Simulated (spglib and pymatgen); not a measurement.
**FeS₂: a form to analyse**

FeS₂: orthorhombic, a = 4.4256 Å, b = 5.3965 Å, c = 3.3777 Å, α = 90.00°, β = 90.00°, γ = 90.00°.

Question: Compute d for (-1 -1 3) and (-2 -1 3) and their interplanar angle.

Answer: d(-1 -1 3) = 1.070 Å, d(-2 -1 3) = 0.987 Å, angle between normals 12.5°; both lie in the zone [0 -3 -1].

Question: Give the spacings of the planes (0 -1 1) and (1 2 -1) and the angle between them.

Answer: d(0 -1 1) = 2.863 Å, d(1 2 -1) = 1.903 Å, angle between normals 148.4°; both lie in the zone [-1 1 1].

Question: Compute d for (2 -1 3) and (112) and their interplanar angle.

Answer: d(2 -1 3) = 0.987 Å, d(112) = 1.514 Å, angle between normals 27.5°; both lie in the zone [-5 -1 3].

Coordinates from mp-1522 of the Materials Project (computed, not measured). Analysis: spglib and pymatgen, 0.01 Å.
